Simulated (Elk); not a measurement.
An Elk run on GaGe with settings drawn from a wide range, so not all are converged; totals and levels move with the basis, and no second program has checked them. The calculation used Elk 11.2.3 with local patches, DFT, PBE, all-electron APW+lo, Dirac cores, scalar-relativistic bands. Elk's input is in atomic units.

Command: `OMP_NUM_THREADS=1 elk` The run took about 24 s on 1 thread of a shared machine.

```
tasks
  0
  110
  115

xctype
  20

rgkmax
  8.5

gmaxvr
  14

lmaxapw
  8

lmaxo
  8

lmaxi
  4

nrmtscf
  1.5

nempty
  12

epspot
  1e-05

epsengy
  1e-05

maxscl
  100

swidth
  0.001

stype
  3

lradstp
  2

mixtype
  3

hmaxvr
  4

tforce
  .false.

sppath
  './'

avec
  0.00000000000 5.54819413782 5.54819413782
  5.54819413782 0.00000000000 5.54819413782
  5.54819413782 5.54819413782 0.00000000000

atoms
  2
  'Ga.in'
  1
  0.250000000000 0.250000000000 0.250000000000   0.000 0.000 0.000
  'Ge.in'
  1
  0.000000000000 0.000000000000 0.000000000000   0.000 0.000 0.000

ngridk
  5 5 5
```

Muffin-tin radii in the species files: Ge 1.96, Ga 1.96 bohr.

The cell is the one relaxed in the Materials Project (mp-1224769), not relaxed further here; entries there can be hypothetical. The listed cell was then made from it by scaling, straining or moving an atom.

Task: What does the run give?

Result: It converged; total energy -4043.2072 Ha, charge error 0.0113 e; sphere charges Ga1 28.70, Ge2 29.39 e; gap none; Ga1 core levels 1s 10222.1, 2s 1256.9, 2p1/2 1112.0, 2p3/2 1084.4, 3s 143.1, 3p1/2 96.3, 3p3/2 92.7 eV below the Fermi level; 16 SCF iterations.
